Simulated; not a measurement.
## NbSi2: computed property card

NbSi$_{2}$:
```xyz
9
Lattice="4.8129 0.0000 0.0000 -2.4064 4.1681 0.0000 0.0000 0.0000 6.6124" Properties=species:S:1:pos:R:3 pbc="T T T"
Nb     1.2032     2.0840     4.4082
Nb    -1.2032     2.0840     2.2041
Nb     2.4064     0.0000     0.0000
Si     1.2580     3.5050     2.2041
Si     2.4064     2.8419     0.0000
Si    -1.2580     3.5050     4.4082
Si     1.1485     0.6631     2.2041
Si     0.0000     1.3261     0.0000
Si     3.6644     0.6631     4.4082
```

Space group P6_422 (No. 181); conventional cell a = 4.8129 Å, b = 4.8129 Å, c = 6.6124 Å, α = 90.00°, β = 90.00°, γ = 120.00°.

Method: plane-wave PAW PBE. The cell and atoms are relaxed at this level. Other levels are named where they apply.

### Cell and energy

Volume per atom: 14.74 Å³
Density: 5.60 g/cm³
Formation energy from the elements (no fitted shifts): -0.56 eV/atom

### Electronic structure

- Electronic character: metallic (no gap)
- Density of states at the Fermi level: 0.39 states/eV per atom (mean over ±0.08 eV)

The workflow started from a Materials Project entry (that database holds measured and hypothetical structures alike); the Crystallography Open Database files this formula in space group No. 181, but the cells were not matched. Its standing as an ambient phase is unchecked. The PBE relaxation kept the symmetry of its start; its stability against distortions is not shown here. The run is not spin-polarised. The references are the lowest solids computed at this level, not always the standard phases. Scalar-relativistic: spin–orbit coupling is off unless named, which matters more the heavier the elements.

Potentials: the earlier of the program's two PAW sets.
